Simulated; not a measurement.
Consider the following.

CsPbCl$_{3}$ (cubic perovskite, Pm-3m), a = 5.671 Å, b = 5.671 Å, c = 5.671 Å, α = 90.00°, β = 90.00°, γ = 90.00°.

This is the r²SCAN-relaxed structure.

### Question
All from r²SCAN in a plane-wave PAW code, unless another level is named. Give the Bader charges.

### Answer
Cs +0.91, Pb +1.32, Cl -0.74 e.

This is a known high-temperature phase of the composition, computed here at zero pressure and temperature. The cell was relaxed with r²SCAN under the symmetry of its start; whether a distortion lowers the energy is not shown. Scalar-relativistic: spin–orbit coupling is off unless named, which matters more the heavier the elements.

Potentials: the later of the program's two PAW sets.
